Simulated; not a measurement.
AlPd:
```
CELL_PARAMETERS angstrom
      3.05182     0.00000     0.00000
      0.00000     3.05182     0.00000
      0.00000     0.00000     3.05182
ATOMIC_POSITIONS crystal
  Pd 0.00000 0.00000 0.00000
  Al 0.50000 0.50000 0.50000
```

Relaxed with r²SCAN. Special points in fractions of this cell's reciprocal vectors: Γ (0.000, 0.000, 0.000); X (0.000, 0.500, 0.000); M (0.500, 0.500, 0.000); R (0.500, 0.500, 0.500).

Question: List the band energies nearest the Fermi level at these points for r²SCAN with spin–orbit coupling (plane waves, PAW).

Answer: In eV from the Fermi level; about four levels below and three above (degenerate sets whole), none deeper than 8.9 eV; points with the same levels are listed once.

```csv
k,below,above
Γ,-3.12 -3.12 -3.12 -3.12 -2.83 -2.83,4.61 4.61 4.90 4.90 4.90 4.90
X,-2.86 -2.86 -1.19 -1.19,6.88 6.88 9.61 9.61
M,-2.85 -2.85 -2.07 -2.07,2.22 2.22 2.92 2.92
R,-2.02 -2.02 -2.02 -2.02,1.77 1.77 2.12 2.12
```

Space group Pm-3m (CsCl type). The start of the workflow was typed in or built on a structure type; the Crystallography Open Database copy checked does not list it. Whether it is the stable phase at ambient conditions was not checked. Symmetry was held in the r²SCAN relaxation; its stability against distortions is not shown here. The run is not spin-polarised.

Potentials: the earlier of the program's two PAW sets.
